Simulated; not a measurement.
# Calculated with an electronic-structure code: YbMn2Bi2, relaxation

The input file (plane waves):

```yaml
crystal:
  lattice:
    - [4.630696, 0.026467, -0.005357]
    - [-2.292427, 3.886325, 0.144804]
    - [-0.008813, 0.269976, 7.416957]
  atoms:
    - { symbol: Yb, position: [0.002862, 0.965777, 0.996943], spin: 1.0 }
    - { symbol: Mn, position: [0.328853, 0.650983, 0.622984], spin: 4.5 }
    - { symbol: Mn, position: [0.652707, 0.335238, 0.365893], spin: 4.5 }
    - { symbol: Bi, position: [0.327914, 0.648077, 0.260607] }
    - { symbol: Bi, position: [0.631928, 0.293184, 0.739583] }
kpoints:
  mp_grid: { grid: [5, 5, 3], shift: [0.5, 0.5, 0.5] }
magnetization:
  spin_polarized: true
scf:
  occupations: { method: fermi_dirac, width: 0.06 }
  lower_state_search: "off"
hamiltonian:
  pseudopotentials: { kind: paw }
  xc: pbe
basis:
  ecutwfc: 420
  fft_grid_basis: typed
relax:
  max_steps: 60
  cell: { p_target: 0.0 }
  f_tol: 0.03
output:
  forces: true
  stress: true
  eigenvalues: true
  bader: false
  populations: true
  elf: true
  write_potential: true
  volumetric_format: npy
  dos:
    e_range: [-12, 8]
    de: 0.05
    projected: { site_lists: { Bi: [Bi], Mn: [Mn], Yb: [Yb] } }
checkpoint:
  read: saved_state
```

Run with:

```bash
dft run input.yaml --threads 2 --pin off --max-ram 4096MiB --backend cpu --events-out ev --progress --plain --runs-dir out
```

Origin of the cell: a cell with some sites substituted, so it need not be a known compound.

The saved state is a converged single point of the same cell, with its larger moments on Mn2 up, Mn3 down.

Steps («new basis» is an SCF on plane waves selected anew at the same cell):

```csv
step,ΔF (meV/atom),max force component (eV/Å),P (GPa),volume (Å³),SCF iterations,step was
1,0.0,0.757,1.74,133.75,17,accepted
2,-40.6,0.393,-0.05,135.76,23,accepted
3,-49.6,0.046,0.02,135.96,15,accepted
4,-49.7,0.001,0.02,135.83,10,accepted
5,-49.7,0.001,0.00,135.89,8,accepted
6,-49.8,0.001,0.01,135.89,12,new basis
```

Step 1, with forces in eV/Å:

```xyz
5
Lattice="4.631 0.026 -0.005 -2.292 3.886 0.145 -0.009 0.270 7.417" Properties=species:S:1:pos:R:3:forces:R:3 pbc="T T T" step=1
Yb   -2.210    4.023    7.534   -0.411   -0.002    0.047
Mn    0.025    2.707    4.713   -0.363   -0.307   -0.024
Mn    2.251    1.419    2.759    0.607   -0.517    0.452
Bi    0.031    2.598    2.025   -0.508    0.329   -0.757
Bi    2.248    1.356    5.525    0.675    0.497    0.282
```

Step 2, with forces in eV/Å:

```xyz
5
Lattice="4.674 -0.015 0.006 -2.349 3.922 0.069 0.007 0.137 7.421" Properties=species:S:1:pos:R:3:forces:R:3 pbc="T T T" step=2
Yb   -2.349    3.955    7.473    0.077    0.122   -0.040
Mn   -0.011    2.587    4.630    0.277    0.168   -0.240
Mn    2.311    1.270    2.836   -0.001    0.060    0.071
Bi   -0.029    2.574    1.828    0.040   -0.143    0.300
Bi    2.393    1.342    5.602   -0.393   -0.207   -0.092
```

Step 3, with forces in eV/Å:

```xyz
5
Lattice="4.569 -0.002 0.000 -2.286 3.942 0.012 -0.001 0.021 7.551" Properties=species:S:1:pos:R:3:forces:R:3 pbc="T T T" step=3
Yb   -2.289    3.878    7.542    0.001    0.002    0.000
Mn   -0.002    2.557    4.604    0.006    0.005    0.011
Mn    2.279    1.235    2.916    0.002   -0.002   -0.013
Bi   -0.005    2.547    1.865    0.001    0.000   -0.045
Bi    2.284    1.246    5.655   -0.010   -0.006    0.046
```

Step 6, with forces in eV/Å:

```xyz
5
Lattice="4.564 0.003 0.001 -2.280 3.951 0.001 0.001 0.001 7.534" Properties=species:S:1:pos:R:3:forces:R:3 pbc="T T T" step=6
Yb   -2.281    3.867    7.513    0.000    0.000    0.000
Mn   -0.001    2.551    4.590    0.000    0.001    0.000
Mn    2.282    1.235    2.903    0.000   -0.001    0.000
Bi    0.000    2.551    1.846    0.000    0.000    0.000
Bi    2.281    1.235    5.646    0.000    0.000    0.000
```

```yaml
Free_energy_lowered_by: 49.8 meV/atom
Volume_change: 1.60 %
Final_pressure: 0.01 GPa
Relaxation_steps_listed: 6
Formation_energy_elements_under_the_same_functional_gases_as_molecules_uncorrected: -0.019 eV/atom
Site_moments_at_the_end_small_spheres_which_read_low: Mn2 +3.9, Mn3 -3.9 μB
Total_moment: 0.00 μB
```

Caveats: a starting moment was lost; f shells without a U or exact exchange are poorly placed; no spin-orbit coupling, though heavy elements are present; the k mesh is coarse if the cell is a metal.

Time: 3.9 min on 2 threads of Intel(R) Xeon(R) 6975P-C (Granite Rapids) (shared host), peak memory 0.78 GiB, from a saved density.
